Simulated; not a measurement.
Cu (space group P6_3/mmc)

```
CELL_PARAMETERS angstrom
      2.48269     0.00000     0.00000
     -1.24135     2.15008     0.00000
      0.00000     0.00000     8.15918
ATOMIC_POSITIONS crystal
  Cu 0.00000 0.00000 0.00000
  Cu 0.00000 0.00000 0.50000
  Cu 0.33333 0.66667 0.25000
  Cu 0.66667 0.33333 0.75000
```

The slice is a (0001) plane (indices of the conventional cell) through the point (0.000, 0.000, 0.000) (fractional), spanned by u = [110] and v = [1 -1 0] in vectors of this cell: u (2.48 Å) and v (4.30 Å, at 90° to u). It covers one period; positions are fractions (u, v).

These are LDA (plane waves to 420 eV, PAW, scalar-relativistic) values and carry that method's errors. k mesh 21×21×6. These are valence fields of a PAW run, semicore shells included where kept as valence: close to a nucleus they are smooth pseudo fields. Cu is run without spin polarisation. Cu was relaxed with its symmetry unable to fall. This structure of Cu comes from the Materials Project and wasn't matched to a measured cell, so whether it has been observed is unchecked; the measured ambient cells at hand have space group No. 225.

What is the ELF at the midpoint of the shortest Cu–Cu line in this plane (2.48 Å)?

0.22.

What is the valence density on the shortest Cu–Cu line in this plane (2.48 Å), at its midpoint?

0.30 e/Å³.

Predict the map of the electrostatic potential energy of an electron, from the cell's mean on the slice.


```tsv
v \ u	0.00	0.12	0.25	0.38	0.50	0.62	0.75	0.88
0.93	x	x	x	x	9.3	x	x	x
0.86	x	x	x	8.5	10.4	8.5	x	x
0.79	x	x	7.9	9.4	9.8	9.4	7.9	x
0.71	9.8	9.4	7.9	x	x	x	7.9	9.4
0.64	10.4	8.5	x	x	x	x	x	8.5
0.57	9.3	x	x	x	x	x	x	x
0.50	8.6	x	x	x	x	x	x	x
0.43	9.3	x	x	x	x	x	x	x
0.36	10.4	8.5	x	x	x	x	x	8.5
0.29	9.8	9.4	7.9	x	x	x	7.9	9.4
0.21	x	x	7.9	9.4	9.8	9.4	7.9	x
0.14	x	x	x	8.5	10.4	8.5	x	x
0.07	x	x	x	x	9.3	x	x	x
0.00	x	x	x	x	8.6	x	x	x
```

Values: electrostatic potential energy of an electron, from the cell's mean, in eV. Points within 1 Å of a nucleus are blanked (x), as the pseudised field means little there. The zero, the cell's mean, hangs on the PAW cores.
